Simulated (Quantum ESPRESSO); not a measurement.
## LaGaO$_{3}$: field gradients at the nuclei

```
CELL_PARAMETERS angstrom
      2.79741     1.61509     4.48679
     -2.79741     1.61509     4.48679
      0.00000    -3.23017     4.48679
ATOMIC_POSITIONS crystal
  La 0.25000 0.25000 0.25000
  La 0.75000 0.75000 0.75000
  Ga 0.00000 0.00000 0.00000
  Ga 0.50000 0.50000 0.50000
  O  0.75000 0.18085 0.31915
  O  0.25000 0.81915 0.68085
  O  0.31915 0.75000 0.18085
  O  0.68085 0.25000 0.81915
  O  0.18085 0.31915 0.75000
  O  0.81915 0.68085 0.25000
```
The cell comes from the Materials Project (a computed structure). It is LaGaO3 in R-3c; whether this form has been observed was not checked. Stability against distortions was not tested. The run has no spin polarisation.

Convention: |Vzz| is the largest principal value, η_Q = (Vxx − Vyy)/Vzz, |C_Q| = |eQVzz/h|. Cores are frozen. Against all-electron runs on small test molecules, this scheme's |Vzz| missed by −8 % on Ga, −2 to +6 % on O. La had no test against all-electron runs. Spin–orbit coupling is left out, a limit on La.

Quadrupole moments taken as inputs (sizes, barn, from the tables of PySCF and pymatgen): ¹³⁹La 0.2, ⁶⁹Ga 0.171, ¹⁷O 0.0256.

Q: What do the calculations give at each independent site (field gradients by a PBE PAW density (pw.x of a modified build of Quantum ESPRESSO, JTH datasets) with the all-electron reconstruction of Petrilli and co-workers, 30 Ha, k-mesh 5×5×5 through Γ)?

A: 
| site | site symmetry | Vzz (10²¹ V/m²) | η_Q | ∣C_Q∣ (MHz) |
|---|---|---|---|---|
| La (atoms 1, 2) | 32 | 11.48 | 0.00 | 55.5 (¹³⁹La) |
| Ga (atoms 3, 4) | -3 | 0.62 | 0.00 | 2.55 (⁶⁹Ga) |
| O (atoms 5, 6, 7, 8, 9, 10) | 2 | 5.96 | 0.22 | 3.69 (¹⁷O) |
